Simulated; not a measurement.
The end point of a relaxation of Zr2CuS4. These are r2SCAN (plane waves to 500 eV, PAW, scalar-relativistic) values and carry that method's errors.

```
CELL_PARAMETERS angstrom
      0.00000     5.20219     5.20219
      5.20219     0.00000     5.20219
      5.20219     5.20219     0.00000
ATOMIC_POSITIONS crystal
  Zr 0.12500 0.62500 0.62500
  Zr 0.62500 0.62500 0.12500
  Zr 0.62500 0.12500 0.62500
  Zr 0.62500 0.62500 0.62500
  Cu 0.00000 0.00000 0.00000
  Cu 0.25000 0.25000 0.25000
  S  0.87352 0.87352 0.87352
  S  0.87055 0.37648 0.37648
  S  0.87352 0.87352 0.37945
  S  0.37648 0.87055 0.37648
  S  0.37945 0.87352 0.87352
  S  0.37648 0.37648 0.37648
  S  0.87352 0.37945 0.87352
  S  0.37648 0.37648 0.87055
```

Determine the symmetry and give the standard cell with its independent sites.

Space group Fd-3m, origin choice 1 (No. 227); a = b = c = 10.4044 Å, α = β = γ = 90.00°

```tsv
atom	site	symmetry	x	y	z
Zr	16c	.-3m	0.1250	0.1250	0.1250
Cu	8b	-43m	0.5000	0.5000	0.5000
S	32e	.3m	0.3735	0.3735	0.3735
```

This is the spinel type.

Give the shortest distances between elements (the closest pairs, up to four, under 3.6 Å).

Cu–S 2.28 Å; S–Zr 2.59 Å.

The volume per atom is 20.11 Å³ and the band gap is zero (metallic). The density of states at the Fermi level is about 0.39 states/eV/atom (0.05 eV Fermi–Dirac broadening, 6×6×6 k-mesh).

The run was done without spin polarisation, so magnetic order was not tested.

The run could not lose the symmetry of its start.
